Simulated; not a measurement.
The relaxed structure here is a generated cell of W: the first start was made by placing the elements on the sites of a structure type, and the end was not matched to a known phase here, so it may be hypothetical. Known forms of W include space group No. 229.

One stationary structure of W. These are r2SCAN (plane waves to 500 eV, PAW, scalar-relativistic) values and carry that method's errors.

```
CELL_PARAMETERS angstrom
      0.00000     2.00864     2.00864
      2.00864     0.00000     2.00864
      2.00864     2.00864     0.00000
ATOMIC_POSITIONS crystal
  W  0.00000 0.00000 0.00000
```

Question: Determine the symmetry and give the standard cell with its independent sites.

Answer: Space group Fm-3m (No. 225); a = b = c = 4.0173 Å, α = β = γ = 90.00°

```csv
atom,site,symmetry,x,y,z
W,4a,m-3m,0.0000,0.0000,0.0000
```

This is the fcc (Cu type).

Question: Give the shortest distances between elements (the closest pairs, up to four, under 3.6 Å).

Answer: W–W 2.84 Å.

| Quantity | Value |
|---|---|
| Volume per atom | 16.21 Å³ |
| Density | 18.83 g/cm³ |
| Band gap | zero (metallic) |
| Density of states at the Fermi level | about 1.4 states/eV/atom (0.05 eV Fermi–Dirac broadening, 20×20×20 k-mesh) |

No spin polarisation in the result.

The run could not lose the symmetry of its start, so the end can be a saddle point.
